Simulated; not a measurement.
SbAs:
```xyz
2
Lattice="2.0320 1.1731 3.7264 -2.0320 1.1731 3.7264 0.0000 -2.3463 3.7264" Properties=species:S:1:pos:R:3 pbc="T T T"
Sb     0.0000     0.0000     8.6236
As     0.0000     0.0000     2.5556
```

Relaxed with r²SCAN. Special points in fractions of this cell's reciprocal vectors: Γ (0.000, 0.000, 0.000); T (0.500, 0.500, 0.500); H2 (0.767, 0.233, 0.500); H0 (0.500, -0.233, 0.233); L (0.500, 0.000, 0.000); S0 (0.366, -0.366, 0.000); S2 (0.634, 0.000, 0.366); F (0.500, 0.000, 0.500).

Problem. List the band energies nearest the Fermi level at these points for r²SCAN in a plane-wave PAW code.

Solution. In eV from the Fermi level; about four levels below and three above (degenerate sets whole), none deeper than 8.9 eV; points with the same levels are listed once.

```
k                     below           above
--  -----------------------  --------------
Γ   -5.68 -2.53 -2.11 -2.11  1.85 2.85 2.85
T         -1.77 -1.77 -0.53  0.64 0.64 1.56
H2        -5.52 -5.17 -1.32  1.08 4.90 5.00
L   -2.66 -2.65 -0.44 -0.30  0.56 1.11 8.31
S0        -5.79 -3.55 -3.28  3.02 3.09 5.17
F         -5.74 -4.11 -4.02  1.70 5.14 6.23
```

Space group R3m. The first step of the workflow began from a Materials Project structure, measured or hypothetical; the Crystallography Open Database copy checked does not list it. COD files the formula under space group No. 166, so this cell is another polymorph or a model. Whether it is the stable phase at ambient conditions was not checked. The cell was relaxed with r²SCAN under the symmetry of its start; whether a distortion lowers the energy is not shown. A crystal of weakly bound layers computed without a dispersion correction: the cell and the soft elastic constants depend strongly on that. Scalar-relativistic: spin–orbit coupling is off unless named, which matters more the heavier the elements.

Potentials: the later of the program's two PAW sets.
